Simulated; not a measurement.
Here is the system:

Cs2AgBiBr6:
```
Cs2AgBiBr6
1.0
    0.00000     5.67217     5.67217
    5.67217     0.00000     5.67217
    5.67217     5.67217     0.00000
Cs Ag Bi Br
2 1 1 6
Cartesian
  2.83609   2.83609   2.83609
  8.50826   8.50826   8.50826
  5.67217   5.67217   5.67217
  0.00000   0.00000   0.00000
  2.85690   5.67217   5.67217
  8.48745   5.67217   5.67217
  5.67217   2.85690   5.67217
  5.67217   8.48745   5.67217
  5.67217   5.67217   2.85690
  5.67217   5.67217   8.48745
```

This is the r²SCAN-relaxed structure.

Question: All from plane-wave PAW r²SCAN, unless another level is named. Predict the Bader charges.

Answer: Cs +0.88, Ag +0.57, Bi +1.49, Br -0.64 e.

Space group Fm-3m. The r²SCAN relaxation kept the symmetry of its start. The run is not spin-polarised. Scalar-relativistic: spin–orbit coupling is off unless named, which matters more the heavier the elements.

Potentials: the later of the program's two PAW sets.
